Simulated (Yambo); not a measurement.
Material: ZnO (zinc blende, space group F-43m, No. 216) under isotropic strain of -3 % on all lattice vectors; a = 3.1161 Å, b = 3.1161 Å, c = 3.1161 Å, α = 60.00°, β = 60.00°, γ = 60.00° (2 atoms in the cell). The PBEsol cell relaxed from Materials Project entry mp-1986 was given an isotropic strain of -3 % on all lattice vectors, and the atoms were relaxed again.

With PBEsol (Quantum ESPRESSO, PseudoDojo norm-conserving, 84 Ry, scalar-relativistic), the gap between the mesh's edge points (Γ → Γ) is 0.800 eV.

Question: Estimate the G0W0 gap between the same points from Yambo (6×6×6 Γ-centred k mesh, bands 5 to 61 and a 10 Ry block in the screening, 61 bands in G with the Bruneval-Gonze terminator, plasmon pole fitted at 27.2 eV).

Answer: The correction is 1.427 eV, giving 2.227 eV, 2.8 times the PBEsol value.  Convergence of the G0W0 settings was not tested. Oxides, nitrides and fluorides with a shallow 3d shell are known to need far more bands and larger blocks. 

This is not the ordinary phase of the substance.
